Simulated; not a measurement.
This log comes from an electronic-structure code, run on an ordered 4-atom cell of Mg2TeS on the rocksalt lattice (P4/mmm). The geometry is the r2SCAN minimum.

The cell given to it:
```xyz
4
Lattice="3.9881 0.0000 0.0000 0.0000 3.9881 0.0000 0.0000 0.0000 5.5918" Properties=species:S:1:pos:R:3 pbc="T T T"
S     0.0000    0.0000    0.0000
Mg    0.0000    0.0000    2.7959
Te    1.9941    1.9941    2.7959
Mg    1.9941    1.9941    0.0000
```

Abridged output:
```
Pseudopotential: S, paw, valence charge 6, recommended cutoff 420 eV (normal)
Pseudopotential: Mg, paw, valence charge 10, recommended cutoff 420 eV (normal)
Pseudopotential: Te, paw, valence charge 16, recommended cutoff 420 eV (normal)
Functional definition: PBE
Crystal: 4 atoms, lattice volume = 88.938 Å³
Basis set: ecut = 420 eV, 1739 PW (Γ)
Bands: 26, of which v1, the nominal top of the filled ones, is band 21 counted from 1 (20 counted from 0)
Symmetry: 16 space group operations
Space group: P4/mmm (ITA 123)
k-points: 12 of 32
Free energy (F): -11733.526481 eV
Fermi energy:    7.037827 eV
--- G₀W₀: contour deformation, 8 samples at zero and on the imaginary axis and 1 off it, 32 q-points, 614 empty bands' worth ---
    ik  band        ε_KS         Σx   Σc(E_QP)       V_xc       Z   E_QP_lin       E_QP  E_QP is
     0    20      7.0378   -16.9967     1.4861   -14.6329  0.7635     6.1456     6.1601  root
     0    21      7.0378   -16.9967     1.4861   -14.6329  0.7635     6.1456     6.1601  root
     0    22      8.2886    -6.8692    -3.5893   -10.6211  0.7893     8.4516     8.4512  root
     0    23      9.8456    -8.3988    -4.2132   -12.8565  0.7895    10.0910    10.0902  root
     1    20      6.1784   -15.8169     1.4937   -13.3754  0.7701     5.2112     5.2306  root
     1    21      6.1784   -15.8169     1.4937   -13.3754  0.7701     5.2112     5.2306  root
     1    22     10.4442    -7.4973    -4.1101   -11.8406  0.7799    10.6782    10.6774  root
     1    23     10.9135    -6.2127    -4.2775   -10.7215  0.7781    11.1459    11.1449  root
     2    20      6.2347   -16.5637     1.8085   -13.8548  0.7547     5.3167     5.3342  root
     2    21      7.0012   -16.8246     1.4482   -14.4857  0.7657     6.0953     6.1104  root
     2    22      9.5095    -6.7998    -3.8127   -10.7791  0.7848     9.6766     9.6762  root
     2    23     11.3418    -7.9825    -4.3350   -12.5338  0.7775    11.5589    11.5581  root
     4    20      6.1499   -17.3217     2.1806   -14.2624  0.7383     5.2530     5.2711  root
     4    21      6.7442   -15.9386     1.2669   -13.7385  0.7762     5.7943     5.8112  root
     4    22     11.0638    -6.6447    -4.1758   -11.0203  0.7773    11.2643    11.2635  root
     4    23     11.4960    -5.0778    -4.3476    -9.6184  0.7771    11.6897    11.6890  root
     5    20      6.5949   -16.6537     1.5823   -14.1669  0.7609     5.6740     5.6904  root
     5    21      6.8134   -16.0581     1.2599   -13.8582  0.7768     5.8563     5.8734  root
     5    22     10.1583    -5.9823    -3.9162    -9.9976  0.7903    10.2575    10.2573  root
     5    23     11.3065    -6.3719    -4.2070   -10.7541  0.7900    11.4822    11.4817  root
     7    20      6.3762   -16.7380     1.7604   -14.0851  0.7544     5.4667     5.4836  root
     7    21      6.4297   -16.7681     1.7418   -14.1323  0.7546     5.5189     5.5358  root
     7    22     11.2681    -5.5633    -4.2222    -9.9635  0.7820    11.4466    11.4461  root
     7    23     11.3409    -6.3299    -4.2705   -10.8014  0.7765    11.5426    11.5418  root
    10    20      5.3517   -16.3927     2.1642   -13.3028  0.7414     4.4033     4.4259  root
    10    21      5.3517   -16.3927     2.1642   -13.3028  0.7414     4.4033     4.4259  root
    10    22      8.0165    -7.1859    -3.4806   -10.8032  0.7889     8.1535     8.1532  root
    10    23      8.8359    -6.7113    -3.7338   -10.6471  0.7907     9.0384     9.0378  root
    11    20      4.4349   -14.8670     1.9219   -12.0238  0.7504     3.4913     3.5136  root
    11    21      4.5121   -15.7587     2.4669   -12.4599  0.7223     3.6582     3.6802  root
    11    22     10.2391    -8.9025    -3.8544   -12.9355  0.7689    10.4181    10.4176  root
    11    23     11.9755    -7.4921    -4.4089   -12.1539  0.7700    12.2296    12.2284  root
```

The points are ik 0 = (0, 0, 0) (Γ), ik 1 = (0, 0, -1/2), ik 2 = (0, 1/4, 0), ik 4 = (0, -1/2, 0), ik 5 = (0, -1/2, -1/2), ik 7 = (1/4, 1/4, -1/2), ik 10 = (-1/2, -1/2, 0), ik 11 = (-1/2, -1/2, -1/2); band 21 is the last filled one.

Task: Reconstruct the input.

Result:
```yaml
crystal:
  # lattice and atoms as above
kpoints:
  mp_grid: { grid: [4, 4, 2] }
hamiltonian:
  xc: pbe
scf:
  occupations: { method: fixed }
gw:
  n_empty_bands: 614
  ecut_chi: 210
  qp_bands: [v2, c2]
  qp_kpoints: band_edges
  screening: { model: contour_deformation }
```
The quasiparticle table needs the gw block. Not every key shows in the log; this is the file that was used.

Command: `dft run input.yaml --threads 2 --pin off --max-ram 3686MiB --backend cpu --events-out ev --progress --plain --runs-dir out`. Wall time 9.8 min on 2 threads of Arm Neoverse V1, with other jobs on the host; peak host memory 1.4 GiB.

Note: simulated data, non-magnetic, for a generated structure that need not be the stable one.

No spin-orbit coupling is included; it can move band edges with weight on the heavy atoms by tenths of an eV.

For so narrow a gap this mesh doesn't settle the screening, and the bands and cutoff are finite.
